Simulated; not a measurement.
Question: Sb (diamond, Fd-3m) is relaxed with the unnamed program at the PBEsol level (PAW). What lattice parameters of the conventional cell result?

Answer: a = 6.874 Å.

Question: Is it a metal or does it have a gap at this level?

Answer: No gap at this level.

The start of the workflow was typed in or built on a structure type; neither database checked (COD, Materials Project) lists it. It is not the phase usual at ambient conditions (space group No. 166). Symmetry was held in the PBEsol relaxation. At this level the phase is mechanically unstable. Spin–orbit coupling is left out wherever it is not named.

Potentials: the earlier of the program's two PAW sets. The files were generated under PBE; for other functionals the program regenerates the frozen cores, and for LDA and PBEsol the local potential too.
